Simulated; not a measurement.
## Zr3TiGe8: course of a relaxation

Theory: DFT PBEsol, scalar-relativistic, plane waves, PAW. Run with 420 eV cutoff, 8×6×6 k-mesh, Gaussian smearing of 0.10 eV, no spin polarisation.

What was changed: 3 of 4 Ti sites taken by Zr, cell and atoms relaxed.

Command:

```bash
dft run input.yaml --threads 2 --pin off --max-ram 5120MiB --backend cpu --events-out ev --progress --plain --runs-dir out
```

Input:

```yaml
crystal:
  lattice:
    - [-5.1581951045, 0.0, 0.0]
    - [0.0, -4.514727861, 4.3964373056]
    - [0.0, 4.514727861, 4.3964373056]
  atoms:
    - { symbol: Zr, position: [0.5, 0.5, 0.5] }
    - { symbol: Zr, position: [1.0, 0.0, 0.0] }
    - { symbol: Zr, position: [0.75, 0.0, 0.5] }
    - { symbol: Ti, position: [0.25, 0.5, 0.0] }
    - { symbol: Ge, position: [0.5, 0.1633744506, 0.1633744506] }
    - { symbol: Ge, position: [1.0, 0.6633744506, 0.6633744506] }
    - { symbol: Ge, position: [0.5, 0.8366255494, 0.8366255494] }
    - { symbol: Ge, position: [1.0, 0.3366255494, 0.3366255494] }
    - { symbol: Ge, position: [0.25, 0.8366255494, 0.3366255494] }
    - { symbol: Ge, position: [0.75, 0.3366255494, 0.8366255494] }
    - { symbol: Ge, position: [0.25, 0.1633744506, 0.6633744506] }
    - { symbol: Ge, position: [0.75, 0.6633744506, 0.1633744506] }
basis:
  ecutwfc: 420
kpoints:
  mp_grid: { grid: [8, 6, 6] }
hamiltonian:
  xc: pbesol
scf:
  occupations: { method: gaussian, width: 0.1 }
output:
  forces: true
  stress: true
  eigenvalues: true
relax:
  adjacent_minimum: "off"
  f_tol: 0.015
  max_steps: 60
  cell: { stress_tol: 0.15 }
```

F is the free energy. Steps run on the plane waves of an earlier cell, but the last one, and at times one on the way, on a freshly chosen basis, so a repeated geometry can differ a little in energy.

Steps:

```csv
step,F − F(1) (eV),largest force component (eV/Å),V (Å³/atom),P (GPa)
1,0.0000,0.501,17.064,0.58
2,-0.0201,0.317,17.251,-0.89
3,-0.0730,0.024,17.124,-0.09
4,-0.0732,0.011,17.128,-0.02
5,-0.0736,0.014,17.122,-0.02
6,-0.0737,0.014,17.122,-0.02
```

Relaxed structure:

```yaml
crystal:
  lattice:
    - [-5.16125, 0.00000, 0.00000]
    - [0.00000, -4.51943, 4.40412]
    - [0.00000, 4.51943, 4.40412]
  atoms:
    - { symbol: Zr, position: [0.50130, 0.50000, 0.50000] }
    - { symbol: Zr, position: [0.99870, 0.00000, 0.00000] }
    - { symbol: Zr, position: [0.75000, 0.00000, 0.50000] }
    - { symbol: Ti, position: [0.25000, 0.50000, 0.00000] }
    - { symbol: Ge, position: [0.49501, 0.16978, 0.15949] }
    - { symbol: Ge, position: [0.00499, 0.65949, 0.66978] }
    - { symbol: Ge, position: [0.49501, 0.83022, 0.84051] }
    - { symbol: Ge, position: [0.00499, 0.34051, 0.33022] }
    - { symbol: Ge, position: [0.25000, 0.83343, 0.33343] }
    - { symbol: Ge, position: [0.75000, 0.33983, 0.83983] }
    - { symbol: Ge, position: [0.25000, 0.16657, 0.66657] }
    - { symbol: Ge, position: [0.75000, 0.66017, 0.16017] }
```

The structure is orthorhombic, space group C222 (No. 21). Conventional cell: a = 8.808 Å, b = 9.039 Å, c = 5.161 Å, α = 90.00°, β = 90.00°, γ = 90.00°. Around Zr (site symmetry 2) lie 10 Ge at 2.71 to 2.98 Å. Zr (site symmetry 222) is surrounded by 10 Ge at 2.76 to 2.99 Å. Ti (site symmetry 222) has 10 Ge at 2.66 to 2.94 Å as nearest neighbours. Ge (site symmetry 1) has 1 Ti at 2.66 Å and 5 Ge at 2.66 to 3.03 Å and 4 Zr at 2.76 to 2.98 Å as nearest neighbours. Around Ge (site symmetry 2) lie 4 Zr at 2.71 to 2.97 Å and 5 Ge at 2.73 to 3.00 Å and 1 Ti at 2.94 Å. Ge (site symmetry 2) has 5 Ge at 2.66 to 3.00 Å and 3 Zr at 2.72 to 2.99 Å and 2 Ti at 2.94 Å as nearest neighbours.

The run converged. The run took 5.4 min on 2 threads of Intel(R) Xeon(R) Platinum 8375C CPU @ 2.90GHz (Ice Lake), with other jobs on the host, peak memory 1.2 GiB.